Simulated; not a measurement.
## Calculated ²⁰⁹Bi NMR of the central transition for Bi2S3

Cell: an entry of the Crystallography Open Database (COD) (listed for 9.2 GPa), its atoms then relaxed with PBE in this cell.

```cif
data_Bi2S3
_symmetry_space_group_name_H-M 'Pnma'
_symmetry_Int_Tables_number 62
_cell_length_a 10.6340
_cell_length_b 3.8423
_cell_length_c 10.4630
_cell_angle_alpha 90.000
_cell_angle_beta 90.000
_cell_angle_gamma 90.000
loop_
_atom_site_label
_atom_site_type_symbol
_atom_site_symmetry_multiplicity
_atom_site_Wyckoff_symbol
_atom_site_fract_x
_atom_site_fract_y
_atom_site_fract_z
Bi1 Bi 4 c 0.9905 0.2500 0.6778
Bi5 Bi 4 c 0.3204 0.2500 0.4727
S9 S 4 c 0.0518 0.2500 0.1282
S13 S 4 c 0.3747 0.2500 0.0598
S17 S 4 c 0.2234 0.2500 0.7951
```

One atom of each set is listed.

The numbers come from a DFT calculation (r2SCAN, plane waves and PAW, scalar-relativistic, 500 eV cutoff, Γ-centred 3×7×3 k-points, Fermi–Dirac smearing 0.02 eV).

²⁰⁹Bi has I = 9/2 and Q = -516.0 mb (Pyykkö 2018); at 21.1 T its Larmor frequency is ν₀ = 146.9 MHz (from the bare nuclear moment; shielding lowers the observed one by a per cent or two). Only the quadrupole interaction is simulated: positions count from each site's isotropic chemical shift, and shift anisotropy, dipolar and J coupling are left out.

(1) Give C_Q, η, the quadrupolar product P_Q = |C_Q|(1 + η²/3)^½, the second-order isotropic shift and the breadth of the pattern (static powder) for each Bi site.

Results:

(1) 

```json
{"site": "Bi1", "first shell": "7 S at 2.70–2.85 Å", "C_Q (MHz)": "54.4", "η": "0.01", "P_Q (MHz)": "54.4", "δ_QIS (ppm)": "-191", "breadth (kHz)": "147"}
{"site": "Bi5", "first shell": "7 S at 2.68–2.97 Å", "C_Q (MHz)": "120", "η": "0.28", "P_Q (MHz)": "122", "δ_QIS (ppm)": "-954", "breadth (kHz)": "890"}
```

δ_QIS = −(ν_Q²/30ν₀²)[I(I+1) − 3/4](1 + η²/3) × 10⁶ ppm with ν_Q = 3|C_Q|/[2I(2I−1)]; it falls as 1/B₀² in ppm, and the breadth as 1/B₀ in kHz.

At this cell the r2SCAN pressure is 11 GPa, so with r2SCAN the cell would grow if it were relaxed. Spin–orbit coupling is left out, which by the program's warning shifts gradients at and beside heavy atoms such as Bi by some per cent, and by up to a factor of two. Newer work puts Q(²⁰⁹Bi) near −420 mb, which would lower these couplings by about a fifth.

The run took 2.5 min of wall time (4.9 min of CPU time) and 2 GiB at its peak, on 2 threads of Arm Neoverse N1 (aarch64; 36 cores open to the job, memory cap 5.0 GiB, no GPU), a shared host with a load of 1.0 a core.
